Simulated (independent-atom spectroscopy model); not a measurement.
Model calculation of the refractive index n = 1 − δ + i β from Henke atomic scattering factors, independent atoms; the tables cover 30 eV to 30 keV.

The intended calculation: Li₅Fe₂Ni₅O₁₂, density 4.871 g/cm³, photon energy 524.9 eV.

Question: This was typed. What does the program do?

```yaml
formula: Li5Fe2Ni5O12
density: 4871   # g/cm3
photon_energy: 524.9   # eV
```

Answer: It runs and returns δ = 2.135e+00, β = 3.475e-01. The density was typed in kg/m³, 1000 times too large, and δ and β scale with it. The sound input gives δ = 2.135e-03 and β = 3.475e-04.
